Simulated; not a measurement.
A 4-atom cell of PbGeTe2 (P4/mmm) from a materials database, relaxed with r2SCAN+rVV10, was run in a PAW code under altered settings. All numbers are computed, without spin polarisation but where a row says otherwise.

```yaml
crystal:
  lattice:
    - [4.42108, 0.00000, 0.00000]
    - [0.00000, 4.42108, 0.00000]
    - [0.00000, 0.00000, 6.26032]
  atoms:
    - { symbol: Ge, position: [0.00000, 0.00000, 0.00000] }
    - { symbol: Te, position: [0.00000, 0.00000, 0.50000] }
    - { symbol: Te, position: [0.50000, 0.50000, 0.00000] }
    - { symbol: Pb, position: [0.50000, 0.50000, 0.50000] }
```

The base run's other keys:
```yaml
kpoints:
  mp_grid: { grid: [4, 4, 2] }
hamiltonian:
  xc: hse06
scf:
  occupations: { method: fixed }
  n_extra_bands: 5
```

It takes 17 iterations with 2429 plane waves at 420 eV and 12 k points, and leaves a mean stress of +1.13 GPa. The gap over this mesh is 0.400 eV. It ran on 4 threads of Intel(R) Xeon(R) Processor @ 2.50GHz (Skylake/Cascade Lake) (shared host).

Outcomes, with energy and stress as changes against the base:

| setting | outcome | ΔF (meV/atom) | Δ mean stress (GPa) | gap on the mesh (eV) | iterations | wall time |
| --- | --- | --- | --- | --- | --- | --- |
| PBE hybrid, exx coeff 0.35, omega 0.1 1/Å | converged | – | -0.5 | 0.811 | 19 | 62 s |
| PBE hybrid, exx coeff 0.35, omega 0.2078 1/Å | converged | – | -0.4 | 0.505 | 19 | 63 s |
| PBE hybrid, exx coeff 0.1, unscreened | converged | – | +0.7 | 0.466 | 16 | 54 s |
| basis.ecutwfc: 250 | converged, warned | +891 | +0.3 | 0.434 | 18 | 30 s |

A dash marks a value that wasn't obtained or can't be compared. Stress is positive in compression. The base took 57 s. The base's mesh is coarse for a hybrid, so its own values aren't converged.

- PBE hybrid, exx coeff 0.35, omega 0.1 1/Å. That is 35 % exact exchange, screened with ω = 0.1 1/Å, against HSE06's 25 % screened at 0.208 1/Å. The mean stress moves by -0.5 GPa and the gap on the mesh by +0.411 eV (to 0.811). Totals of different functionals aren't comparable. The program warns that on this mesh the truncation of the exchange isn't bounded, so part of the change can be an error of the mesh.
- PBE hybrid, exx coeff 0.35, omega 0.2078 1/Å. That is 35 % exact exchange, screened with ω = 0.2078 1/Å, against HSE06's 25 % screened at 0.208 1/Å. The mean stress moves by -0.4 GPa and the gap on the mesh by +0.105 eV (to 0.505). Totals of different functionals aren't comparable.
- PBE hybrid, exx coeff 0.1, unscreened. That is 10 % exact exchange, at all ranges, against HSE06's 25 % screened at 0.208 1/Å. The mean stress moves by +0.7 GPa and the gap on the mesh by +0.066 eV (to 0.466). Totals of different functionals aren't comparable.
- basis.ecutwfc: 250. 1085 plane waves in place of 2429. The free energy moves by +891 meV an atom, the mean stress by +0.3 GPa and the gap on the mesh by +0.034 eV (to 0.434). The basis is too small: these are errors of the cutoff. Warned: cutoff below recommended.

Spin-orbit coupling is left out; in compounds of Pb, Bi, Tl or Hg it can lower a gap by up to about 1 eV, split its edges or invert the bands.

The program warns that its thresholds are loose for a hybrid's stress.

The meshes of the hybrids are coarse, so their gaps aren't converged to the digits shown.
